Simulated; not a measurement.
# SrTiP₂O₈: a ladder of calculations

Cell of run 1: a Materials Project structure (computed, not necessarily an observed phase), taken as it stands.

```cif
data_SrTiP2O8
_symmetry_space_group_name_H-M 'C2/c'
_symmetry_Int_Tables_number 15
_cell_length_a 16.6701
_cell_length_b 5.2372
_cell_length_c 8.2242
_cell_angle_alpha 90.000
_cell_angle_beta 116.458
_cell_angle_gamma 90.000
loop_
_atom_site_label
_atom_site_type_symbol
_atom_site_symmetry_multiplicity
_atom_site_Wyckoff_symbol
_atom_site_fract_x
_atom_site_fract_y
_atom_site_fract_z
Sr Sr 4 e 0.5000 0.6935 0.2500
Ti Ti 4 d 0.2500 0.2500 0.5000
P P 8 f 0.6421 0.2389 0.2561
O9 O 8 f 0.1640 0.9628 0.3963
O13 O 8 f 0.6465 0.9807 0.3554
O17 O 8 f 0.7165 0.2329 0.1920
O21 O 8 f 0.5484 0.2785 0.1040
```

One atom of each set is listed; the run and its k-mesh use a cell of 24 atoms with edges of 8.74, 8.74, 8.22 Å.

Relaxed positions (PBE, cell held):

Sr (0.5000, 0.6822, 0.2500)
Ti (0.2500, 0.2500, 0.5000)
P (0.6420, 0.2381, 0.2554)
O9 (0.1654, 0.9603, 0.3976)
O13 (0.6455, 0.9778, 0.3518)
O17 (0.7156, 0.2312, 0.1894)
O21 (0.5482, 0.2841, 0.1041)

All runs are DFT with the program (plane waves and PAW, scalar-relativistic unless spin–orbit coupling is named, Γ-centred meshes, Fermi–Dirac smearing where given) in this cell.

Run 1: PBE, atoms as given; 420 eV, 5×5×3 k-points, smearing 0.02 eV.
Run 2: PBE, atoms relaxed; 420 eV, 5×5×3 k-points, smearing 0.02 eV.
Run 3: r2SCAN, at the relaxed atoms; 500 eV, 5×5×3 k-points, smearing 0.02 eV.

```json
{"run": "1", "Sr V_zz (η)": "-3.55 (0.53)", "Ti V_zz (η)": "-5.07 (0.10)", "O9 V_zz (η)": "9.14 (0.21)", "O21 V_zz (η)": "7.77 (0.20)"}
{"run": "2", "Sr V_zz (η)": "?", "Ti V_zz (η)": "?", "O9 V_zz (η)": "?", "O21 V_zz (η)": "?"}
{"run": "3", "Sr V_zz (η)": "-3.07 (0.58)", "Ti V_zz (η)": "-5.70 (0.16)", "O9 V_zz (η)": "9.43 (0.19)", "O21 V_zz (η)": "8.06 (0.19)"}
```

V_zz in 10²¹ V/m²; 4 of the 7 sets of like atoms are followed.

(1) Estimate the row of run 2.

Answers

(1) Sr: -2.92 (0.56); Ti: -5.71 (0.16); O9: 9.20 (0.20); O21: 7.88 (0.21). It lies nearest to run 3, from whose tensors on these sites it differs by 0.23 at most (largest principal value of the difference, on O9). Taken one at a time, the positions of the atoms (as given or relaxed) move the tensors on these sites by up to 0.93 (largest principal value of the change, on Sr), the functional (r2SCAN with its higher cutoff) by 0.23 (O9).

Without spin–orbit coupling (the program notes it for Sr) the gradients can shift by some per cent, and by up to a factor of two, as the program warns. In run 3 the atoms aren't at the calculated equilibrium (largest force 0.69 eV/Å).

Run times: 3 timed runs behind this (inputs of 24 atoms) needed 1.7 to 6.7 min of wall time each, on one thread of Arm Neoverse V1. Launch command: `dft run input.yaml --threads 1 --pin off --max-ram 3072MiB --backend cpu --events-out ev --progress --plain --runs-dir out`. The hosts were shared, and the program was a development build.
